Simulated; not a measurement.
**Th3P4-type Ac3P4**

The computed numbers are results of PBE, scalar-relativistic (no spin polarisation) in a plane-wave PAW code at 600 eV, Γ-centred 4×4×4 mesh, 0.05 eV Gaussian smearing; PAW files: the program's generated set soft_2.

Space group I-43d (No. 220). a = 9.153 Å, b = 9.153 Å, c = 9.153 Å, α = 90.00°, β = 90.00°, γ = 90.00°
```tsv
atom	site	symmetry	x	y	z
Ac	12a	-4..	0.3750	0.0000	0.2500
P	16c	.3.	0.0816	0.0816	0.0816
```

The structure was built from a prototype; whether the compound forms in it isn't claimed.

The cell above was scaled in volume, and the atoms were relaxed at each volume within its symmetry. Energies are counted from the cell above.

| V (Å³/atom) | ΔE (meV/atom) | P (GPa) |
| --- | --- | --- |
| 26.29 | 9.5 | 2.9 |
| 26.84 | 2.2 | 1.4 |
| 27.39 | 0.0 | 0.0 |
| 27.94 | 2.3 | -1.3 |
| 28.49 | 8.7 | -2.4 |
| 29.31 | 25.2 | -4.0 |

What do the points give for the equilibrium volume, the bulk modulus and its pressure derivative (third-order Birch–Murnaghan)?

V0 = 27.38 Å³/atom, B0 = 67 GPa, B0′ = 4.0.

B0·V0 = 66.6 GPa × 27.38 Å³ = 11.39 eV/atom sets the scale: near the minimum ΔE ≈ ½ B0 V0 x², with x = V/V0 − 1, and a pressure of 0.7 GPa squeezes the volume by about 1 %. At the ends of the curve: x = −4.0 % predicts 8.9 meV/atom and the run gives 9.5; x = +7.0 % predicts 28.3 meV/atom and the run gives 25.2. The curve is steeper than the parabola on the compressed side and flatter on the expanded side: the bulk modulus rises with pressure.

For elements this heavy, spin–orbit coupling would shift levels and gaps; it isn't included here. The run is a metal.

Wall-clock times with 14 atoms in the input, where recorded: PBE relaxation (5 runs), 32 to 37 s each; PBE single point, 2.3 min. They ran on 8 threads (processor not recorded). The times give a sense of scale, and aren't a controlled comparison. The program was a development build.
